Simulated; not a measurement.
```yaml
crystal:
  lattice:
    - [0.0, 3.0012969931, 3.0012969931]
    - [3.0012969931, 0.0, 3.0012969931]
    - [3.0012969931, 3.0012969931, 0.0]
  atoms:
    - { symbol: Th, position: [0.5, 0.5, 0.5] }
    - { symbol: P, position: [0.0, 0.0, 0.0] }
basis:
  ecutwfc: 420
  ecutrho_ratio: 4
kpoints:
  mp_grid: { grid: [10, 10, 10] }
hamiltonian:
  xc: pbesol
scf:
  occupations: { method: gaussian, width: 0.05 }
output:
  forces: true
  stress: true
  eigenvalues: true
```

What does this input ask for?

It asks for a single-point calculation of ThP with PBEsol (scalar-relativistic), a cutoff of 420 eV (density cutoff 4 times that), a Γ-centred 10×10×10 mesh and Gaussian smearing of 0.05 eV, without spin polarisation. Forces, stress and eigenvalues are wanted.

How large is the problem?

17 valence electrons, 1067 plane waves at Γ, 48 symmetry operations and 47 irreducible k-points; it took 6 SCF iterations in all.

Launched as:
```sh
dft run input.yaml --threads 4 --pin off --max-ram 8192MiB --backend cpu --events-out ev --progress --plain --runs-dir out
```

About how long does the run take on 4 threads of Arm Neoverse N1, on a shared host, and how much memory does it need?

About 1.8 s, with a peak of 0.36 GiB.

The start was a prototype's sites filled with these elements; the Crystallography Open Database holds the compound in this structure.
